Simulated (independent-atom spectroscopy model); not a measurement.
Simulated ion backscattering from a thin film (Rutherford cross sections with L'Ecuyer screening, mean atomic weights, no energy loss or resonances); ideal resolution, and atoms about as light as the ion give no peak. Conditions: 2 MeV ⁴He ions, scattering angle 120°.

Question: Which composition gives this spectrum?

```tsv
energy (keV)	relative intensity
1655	100.0
1840	71.1
```

In this model the signal per atom, relative to the largest, is 0.234 for the peak at 1655, 1.00 for the peak at 1840.

A. NdCu₅
B. NdCu
C. NdCu₂
D. NdCu₆

Answer: D. Assignments: 1655 Cu, 1840 Nd. Intensity over signal per atom gives Cu 100.0/0.234 ≈ 430, Nd 71.1/1.00 ≈ 71, in the ratio 6 : 1.
